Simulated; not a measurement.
Ta$_{2}$Te$_{3}$ in space group C2/m (No. 12; Pearson symbol mS20), PBE (plane waves, PAW), all energies at zero smearing, with the estimated change up to a 700 eV cutoff added, with one set of potentials and settings (totals compare only within such a set). Cell of 10 atoms (4 Ta, 6 Te): -81616.843 eV.

```json
[
 {"element": "Ta", "reference phase": "Im-3m, 1 atoms in the cell", "E (eV/atom)": "-9933.2341"},
 {"element": "Te", "reference phase": "P3_221, 3 atoms in the cell", "E (eV/atom)": "-6980.0553"}
]
```

Formation energy per atom, worked out: (-81616.843 − 4×(-9933.2341) − 6×(-6980.0553))/10 = -0.357 eV/atom (-34 kJ per mol of atoms), at 0 K, without zero-point energy or fitted corrections.

The workflow started from a Materials Project entry (that database holds measured and hypothetical structures alike); the Crystallography Open Database files this formula in space group No. 12, but the cells were not matched. Its standing as an ambient phase is unchecked. The PBE relaxation kept the symmetry of its start; its stability against distortions is not shown here. The run is not spin-polarised. A crystal of weakly bound layers computed without a dispersion correction: the cell and the soft elastic constants depend strongly on that. The references are the lowest solids computed at this level, not always the standard phases. Spin–orbit coupling is left out wherever it is not named.

Potentials: the earlier of the program's two PAW sets.
